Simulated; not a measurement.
## MgSn: two-dimensional strain map

The calculation used DFT PBE, scalar-relativistic, plane waves, PAW. The runs took a 420 eV cutoff, a Γ-centred 14×14×14 mesh and Gaussian smearing (0.15 eV). No spin polarisation. Energies are free energies at this smearing, counted from the undisturbed cell; pressure is positive in compression.

Zero of the scan (as given, not relaxed at this level; it stands at 0.0 GPa, and it needn't be the usual structure):

```
CELL_PARAMETERS angstrom
0.00000 2.99680 2.99680
2.99680 0.00000 2.99680
2.99680 2.99680 0.00000
ATOMIC_POSITIONS crystal
Mg 0.00000 0.00000 0.00000
Sn 0.50000 0.50000 0.50000
```

The cell is strained by p along both x and y and by q along z, fractional coordinates fixed. Points are written (p, q).

Energy above the undisturbed cell in meV/atom (a dash: not computed):

```csv
p \ q,-0.080,0.000,0.080
-0.080,238.2,?,153.5
0.000,61.0,0.0,34.1
0.080,?,78.6,–
```

Question: Fill in the withheld energies.

Answer: (-0.080, 0.000): 144.0; (0.080, -0.080): 101.3.

Cost: 8 of the runs behind this (PBE single point; inputs of 2 atoms) took 4.1 to 15 s of wall time each (median 11 s), on one thread (processor not recorded). Launch command: `dft run input.yaml --threads 1 --pin off --max-ram 1228MiB --backend cpu --events-out ev --progress --plain --runs-dir out`. The program was a development build.
